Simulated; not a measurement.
An unnamed-code run. Input:

Unnamed-code input:
```yaml
crystal:
  lattice:
    - [-3.1934462118, 3.1934462118, 3.1934462118]
    - [3.1934462118, -3.1934462118, 3.1934462118]
    - [3.1934462118, 3.1934462118, -3.1934462118]
  atoms:
    - { symbol: Si, position: [0.25, 0.25, 0.25] }
    - { symbol: Si, position: [0.5, 0.0, 0.25] }
    - { symbol: Si, position: [0.0, 0.25, 0.5] }
    - { symbol: Si, position: [0.25, 0.5, 0.0] }
kpoints:
  mp_grid: { grid: [9, 9, 9] }
  band_path:
    path:
      - [[0.0, 0.0, 0.0], [0.5, -0.5, 0.5], [0.0, 0.0, 0.5], [0.0, 0.0, 0.0], [0.25, 0.25, 0.25], [0.5, -0.5, 0.5]]  # Γ-H-N-Γ-P-H
      - [[0.25, 0.25, 0.25], [0.0, 0.0, 0.5]]  # P-N
    npoints: 18
hamiltonian:
  xc: r2scan
  pseudopotentials: { kind: paw }
scf:
  n_extra_bands: 8
  convergence: { dr2_threshold: 0.0000000001 }
  occupations: { method: gaussian, width: 0.05 }
checkpoint: { write: metal.run }
output:
  forces: true
  stress: true
  eigenvalues: true
  cutoff_correction: 700 eV
  dos:
    e_range: [-15.0, 12.0]
    de: 0.05
    nscf_kmesh: { grid: [14, 14, 14] }
    projected: { site_lists: { cell: [Si] } }
```

Output (shortened):

```
Pseudopotentials: kind: paw
Pseudopotential: Si, paw, valence charge 4
Functional definition: r2SCAN
Crystal: 4 atoms, lattice volume = 130.268 Å³
Basis set: ecut = 500 eV, 3319 PW (Γ), exchange–correlation on 180×180×180 points (64 copies of the dense FFT grid, shifted against one another)
Bands: 16, of which v1, the nominal top of the filled ones, is band 8 counted from 1 (7 counted from 0)
Symmetry: 24 space group operations
Space group: I4132 (ITA 214), of the structure as read, at distance tolerance 5.1e-5 Å
k-points: 35 of 729 (time reversal used)
PAW frozen core: Si, regenerated for the run's functional
Initial wavefunctions: pseudopotential atomic-orbital guess
Eigensolver: davidson
Functional: x = r2scan, c = r2scan; τ floored in thin density (d = 2e-4 eV/Å³)
SCF iter   1: F=—  HF=-2551.649225 eV  |F-HF|=—  |Δ(HF+E_count)|=         —  Δρ=3.52e-3  dr2=1.69e-2  dr2_τ=1.82e-2  ethr=1.77e-3  ⟨swp⟩=6.3  Hψ=4023  notcnv=0  defer=21
all-band conjugate gradients solve this SCF's bands
preconditioner: auto → LDOS
SCF iter   2: F=—  HF=-2551.679768 eV  |F-HF|=—  |Δ(HF+E_count)|=   3.05e-2  Δρ=6.24e-4  dr2=7.80e-4  dr2_τ=7.30e-6  ethr=1.06e-4  ⟨swp⟩=2.9  Hψ=1306  notcnv=0  defer=84
SCF iter   3: F=—  HF=-2551.680624 eV  |F-HF|=—  |Δ(HF+E_count)|=   8.56e-4  Δρ=1.27e-4  dr2=3.93e-5  dr2_τ=3.36e-7  ethr=4.87e-6  ⟨swp⟩=2.8  Hψ=825  notcnv=0  defer=84
SCF iter   4: F=—  HF=-2551.680676 eV  |F-HF|=—  |Δ(HF+E_count)|=   5.21e-5  Δρ=1.85e-5  dr2=4.34e-7  dr2_τ=8.29e-9  ethr=2.46e-7  ⟨swp⟩=2.0  Hψ=756  notcnv=0  defer=84
SCF iter   5: F=—  HF=-2551.680694 eV  |F-HF|=—  |Δ(HF+E_count)|=   1.82e-5  Δρ=2.70e-6  dr2=1.14e-8  dr2_τ=1.36e-10  ethr=2.71e-9  ⟨swp⟩=2.0  Hψ=758  notcnv=0  defer=84
SCF iter   6: F=—  HF=-2551.680694 eV  |F-HF|=—  |Δ(HF+E_count)|=   3.22e-8  Δρ=5.25e-7  dr2=2.77e-10  dr2_τ=7.45e-12  ethr=7.12e-11  ⟨swp⟩=2.0  Hψ=760  notcnv=0  defer=84
SCF iter   7: F=-2551.680694 eV  HF=-2551.680694 eV  |F-HF|=9.09e-12  |Δ(HF+E_count)|=   1.26e-9  Δρ=6.59e-8  dr2=4.88e-12  dr2_τ=9.70e-14  ethr=1.00e-12  ⟨swp⟩=11.0  Hψ=3023  notcnv=0
SCF 1 converged in 7 iterations: F = -2551.680694 eV  dr2 = 4.88e-12
NSCF: frozen V_eff on 110 k-points
NSCF: frozen V_eff on 104 k-points
SCF converged after 7 iterations
Free energy (F): -2551.680694 eV
Harris-Foulkes:  -2551.680694 eV  (|F-HF|=9.09e-12)
Internal energy: -2551.677658 eV  (E = F + TS)
E sigma→0 (E₀):  -2551.679176 eV
Entropy (-TS):   -0.003036 eV (-0.759 meV/atom)
Estimated correction to a cutoff of 700 eV: -0.002804 eV
Fermi energy:    1.768192 eV
--- Per-component energies (eV) ---
  E_band       = -49.431115
  E_kinetic    = 156.172616
  E_local      = -295.465694  (includes V_loc(G=0)·N_el)
  E_nonlocal   = 100.448264
  E_hartree    = 91.955347
  E_xc         = -201.483277
  E_vxc        = -193.489408  (∫ρ·V_xc dr)
  E_paw        = -2077.403228  (= ΣΔE_a)
  E_vpaw       = -9.310514  (= ΣTr[D̂ρ^β])
  E_aug_tail   = 0.000019  (compensation charges beyond the density's cutoff)
  E_vtau       = 8.302889  (kinetic-family band-sum trace: ∫τ·v_τ [+ j·A + Jᵃ·Aᵃ] dr)
  E_ewald      = -325.595974
  E_core_change = -0.305732  (= ΣΔE_core)
  E_smearing   = -0.003036  (= −TS)
  E_closure    =  0.000000  (closes the sum)
  Σ components = -2551.680694   (vs F -2551.680694, Δ=0.00e0)
  [band-id]    e_kinetic+e_local+e_nonlocal+2·e_hartree+e_vxc+e_vpaw+e_augmentation_tail+e_vtau = -49.431133   (vs E_band -49.431115, Δ=-1.80e-5)
--- Forces (eV/Å), atoms counted from 1 ---
  atom   1  Si     0.00000000     0.00000000     0.00000000
  atom   2  Si     0.00000000     0.00000000     0.00000000
  atom   3  Si     0.00000000     0.00000000     0.00000000
  atom   4  Si     0.00000000     0.00000000     0.00000000
  max |Σ_I F_I| component: 4.71e-17 eV/Å
--- Stress (GPa, compression-positive) ---
        0.000035       0.000000       0.000000
        0.000000       0.000035       0.000000
        0.000000       0.000000       0.000035
  P = ⅓ Tr σ = 0.0000 GPa (0.000 kbar)
  The stress holds the Pulay correction. Without it, at fixed plane waves, as pw.x and ABINIT print it: P = -0.0044 GPa
  The stress includes an estimate of the error left by incomplete SCF convergence (largest component 0.0000 GPa).
--- Band table (eV; the first three rows and the last of 35) ---
  k-point 0: bands = ["-9.6014", "-4.8622", "-4.8622", "-4.8622", "-1.5308", "-1.5308", "0.8182", "0.8182", "0.8182", "5.4854", "5.4854", "5.4854", "5.5710", "5.7734", "9.1101", "9.1101"]
  k-point 1: bands = ["-9.5422", "-5.6249", "-4.8909", "-4.1589", "-1.5520", "-1.4814", "0.7886", "0.8771", "0.9733", "4.9832", "5.0629", "5.7853", "6.1496", "6.1567", "8.5744", "8.7554"]
  k-point 2: bands = ["-9.3703", "-6.3689", "-4.9608", "-3.6088", "-1.6016", "-1.3605", "0.7911", "1.0539", "1.3908", "4.4476", "4.6845", "6.2679", "6.6814", "6.8156", "7.9187", "7.9367"]
  k-point 34: bands = ["-7.9294", "-7.5249", "-7.1833", "-1.8244", "-1.7058", "-1.4716", "2.4716", "2.5813", "2.6218", "2.9456", "3.6974", "5.6394", "5.6493", "5.6921", "8.5686", "8.7883"]
  band table: 16 of 16 bands, residual norms ≤ 1.0e-3 eV
```

Cost: roughly 50 core-seconds on shared cores.

Space group I4_132. The start of the workflow was typed in or built on a structure type; neither database checked (COD, Materials Project) lists it. It is not the phase usual at ambient conditions (space group No. 227). The cell was relaxed with r²SCAN under the symmetry of its start. At this level the phase is mechanically unstable.

Potentials: the later of the program's two PAW sets.

The unnamed code is a plane-wave DFT program.
